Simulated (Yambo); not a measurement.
```
WSe2
1.0
    3.28659     0.00000     0.00000
   -1.64329     2.84627     0.00000
    0.00000     0.00000    16.30000
Se W
2 1
Direct
  0.33333   0.66667   0.89661
  0.33333   0.66667   0.10339
  0.66667   0.33333   0.00000
```

Response from Yambo on PBE (stringent potentials; pw.x of Quantum ESPRESSO, ONCV potentials, without SOC) bands: 24×24×1 mesh, 59 bands, 2 Ry local-field block, 0.2 eV broadening.

Question: Give the static in-plane polarisability without and with local fields.

Answer: 
| field along | α(0), independent particles (Å) | α(0), RPA with local fields (Å) | screening length 2πα (Å) |
|---|---|---|---|
| x | 7.52 | 7.13 | 44.8 |
Electronic (clamped-ion) response only. Spin-orbit coupling, left out here, changes gap and response of such heavy elements. Convergence of the RPA response with its 24×24×1 mesh was not tested.

Geometry relaxed with PBE+D3(BJ).
